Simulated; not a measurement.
GaSb:
```
CELL_PARAMETERS angstrom
      3.53649     0.00000     0.00000
      0.00000     3.53649     0.00000
      0.00000     0.00000     3.53649
ATOMIC_POSITIONS crystal
  Ga 0.00000 0.00000 0.00000
  Sb 0.50000 0.50000 0.50000
```

Relaxed with PBEsol. Special points in fractions of this cell's reciprocal vectors: Γ (0.000, 0.000, 0.000); X (0.000, 0.500, 0.000); M (0.500, 0.500, 0.000); R (0.500, 0.500, 0.500).

Task: List the band energies nearest the Fermi level at these points for DFT-PBEsol with PAW potentials.

Result: In eV from the Fermi level; about four levels below and three above (degenerate sets whole), none deeper than 8.9 eV; … stands for higher levels left out; points with the same levels are listed once.

```tsv
k	below	above
Γ	-1.89 -0.64 -0.64 -0.64	4.02 4.02 …
X	-8.24	1.75 1.75 2.55
M	-8.55 -5.18 -5.13 -5.13	2.96 5.28 6.28 6.28
R	-2.58 -2.58 -2.58 -0.86 -0.86 -0.86	…
```

Space group Pm-3m (CsCl type). A made-up cell: these elements were put on the sites of a structure type; neither database checked (COD, Materials Project) lists it. It is not the phase usual at ambient conditions (space group No. 216). The cell was relaxed with PBEsol under the symmetry of its start. At this level the phase is mechanically unstable. Spin–orbit coupling is left out wherever it is not named.

Potentials: the earlier of the program's two PAW sets. The files were generated under PBE; for other functionals the program regenerates the frozen cores, and for LDA and PBEsol the local potential too.
